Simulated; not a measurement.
Problem. Name crystals whose computed values (the unnamed program at the PBEsol level (PAW)) fall in these windows: electron conductivity mass (mₑ) 0.33 to 0.46; B₀ by P(V) fit (GPa) 69 to 95; gap (eV) 0.22 to 0.30.

Solution. 

| crystal | electron conductivity mass (mₑ) | B₀ by P(V) fit (GPa) | gap (eV) |
|---|---|---|---|
| SiGe, Pmma (Si on 2e, Ge on 2f) | 0.41 | 81.1 | 0.27 |
Others may fit too.

Typed or built starts, not in the databases checked: SiGe, Pmma (Si on 2e, Ge on 2f). The cell was relaxed under the symmetry of its start. Spin–orbit coupling is left out wherever it is not named.

Potentials: the earlier of the program's two PAW sets. The files were generated under PBE; for other functionals the program regenerates the frozen cores, and for LDA and PBEsol the local potential too.
